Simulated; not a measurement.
Relaxed hypothetical Zn2BiN3 (space group Cmc2_1):

```xyz
12
Lattice="5.0839 -2.9099 0.0000 5.0839 2.9099 0.0000 0.0000 0.0000 5.5103" Properties=species:S:1:pos:R:3 pbc="T T T"
Zn     8.4015     0.9683     3.8818
Zn     1.7663    -0.9683     1.1267
Zn     1.7663     0.9683     3.8818
Zn     8.4015    -0.9683     1.1267
Bi     5.0839    -1.0908     1.0789
Bi     5.0839     1.0908     3.8340
N      8.3998     0.9080     0.3925
N      1.7680    -0.9080     3.1476
N      1.7680     0.9080     0.3925
N      8.3998    -0.9080     3.1476
N      5.0839    -1.0224     3.2650
N      5.0839     1.0224     0.5099
```

The atoms are displaced by Q × the pattern below (from a DFPT mode at Γ, largest move 1; Q in Å), at fixed cell.

```
atom       x       y       z
----  ------  ------  ------
Zn1   -0.012   0.986  -0.097
Zn2    0.012  -0.986  -0.097
Zn3    0.012   0.986  -0.097
Zn4   -0.012  -0.986  -0.097
Bi5    0.000  -0.997   0.075
Bi6    0.000   0.997   0.075
N7     0.002  -0.824  -0.129
N8    -0.002   0.824  -0.129
N9    -0.002  -0.824  -0.129
N10    0.002   0.824  -0.129
N11    0.000   0.841   0.039
N12    0.000  -0.841   0.039
```

The numbers are results of PBEsol (plane waves to 420 eV, PAW, scalar-relativistic), not measurements. k mesh 5×5×5 (Γ-centred), Fermi-Dirac smearing 0.05 eV. The energy includes the smearing's −TS. With partly filled bands, energies and forces of such displacements shift with the k mesh and the smearing. At this level Zn2BiN3 has a gap of only about 0.03 eV, less than the smearing width, so the smearing partly fills its band edges. Spin-orbit coupling is left out, though Bi is heavy. Zn2BiN3 was placed on the given prototype; in this space group it isn't among the measured cells at hand, so it is a hypothetical phase, unless it forms under other conditions. Zn2BiN3 was relaxed with its symmetry unable to fall. ΔE is measured from the undisplaced structure. The last digit holds for this mesh only.

| Q (Å) | ΔE (meV/cell) |
|---|---|
| -0.2800 | 802.8 |
| -0.2333 | 546.2 |
| -0.1867 | 342.3 |
| -0.1400 | 188.6 |
| -0.0933 | 82.3 |
| -0.0467 | 20.2 |
| 0.0000 | 0.0 |
| 0.0467 | 19.8 |
| 0.0933 | 78.7 |
| 0.1400 | withheld |
| 0.1867 | 313.5 |
| 0.2333 | 490.1 |
| 0.2800 | 706.7 |

Fit a polynomial form (powers 2, 3, 4) to the given rows and predict ΔE at Q = 0.1400.

Least squares on the 12 given rows: ΔE = (9238)·Q² + (-2194)·Q³ + (4996)·Q⁴, in meV/cell with Q in Å; root-mean-square residual 0.32 meV/cell. At 0.1400 the fit gives 177.0 meV/cell; the calculation gives 176.5 meV/cell, so the interpolation is off by 0.5 (+0.3 %). The quadratic term alone would give 181.1 meV/cell.

(For displaced atoms, the force is minus the slope of the energy, and its curvature is a force constant, which sets phonon frequencies.)
